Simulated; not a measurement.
## Is this ReS3 stable against decomposition?

Level of theory: DFT PBE, scalar-relativistic, plane waves, PAW. Settings: cutoff 420 eV, Γ-centred meshes spaced at most about 0.3 Å⁻¹, and about 0.25 Å⁻¹ or finer for metals (2π included), Gaussian smearing. No spin polarisation.

Formation energies are uncorrected and refer to the elements' standard structures at the same level.

Temperature and zero-point effects are left out. No dispersion correction is applied, so the spacing and binding between layers, chains or molecules are poorly described (ReS3 P4/mmm, ReS2 P-1). These runs have no spin–orbit coupling, which can matter for Re. In ReS3 P4/mmm an odd number of electrons in the primitive cell allows no gap without spin; a larger cell or a magnetic state could open one. The reference form of S is held partly by dispersion forces, which this level lacks.

The competitors are the elements and 1 reference phase of this chemical system (from databases or known types: ReS2), relaxed at the same level; other known phases may be missing.

The candidate was reached from: Al3Cu type (P4/mmm).

```xyz
4
Lattice="2.8390 0.0000 0.0000 0.0000 2.8390 0.0000 0.0000 0.0000 9.5041" Properties=species:S:1:pos:R:3 pbc="T T T"
Re    0.0000    0.0000    0.0000
S     0.0000    0.0000    4.7521
S     1.4195    1.4195    1.4883
S     1.4195    1.4195    8.0158
```

Problem. Where does it stand against these competitors?

Solution. Not stable. Its formation energy is 0.242 eV/atom. The lowest competing mixture at this composition is this:

| phase | space group | source | share of atoms | ΔE_f (eV/atom) |
| --- | --- | --- | --- | --- |
| S | - | element | 0.2500 | -0.0011 |
| ReS2 | P-1 (No. 2) | Materials Project | 0.7500 | -0.585 |

The lowest database cell of S (-0.0011) lies slightly below the reference, hence the non-zero entry.

The mixture lies at -0.439 eV/atom, and the candidate lies 0.68 eV/atom above it. The candidate matches no cell in the subsets of the Crystallography Open Database and the Materials Project at hand. The margin is far too high for a likely synthesis.
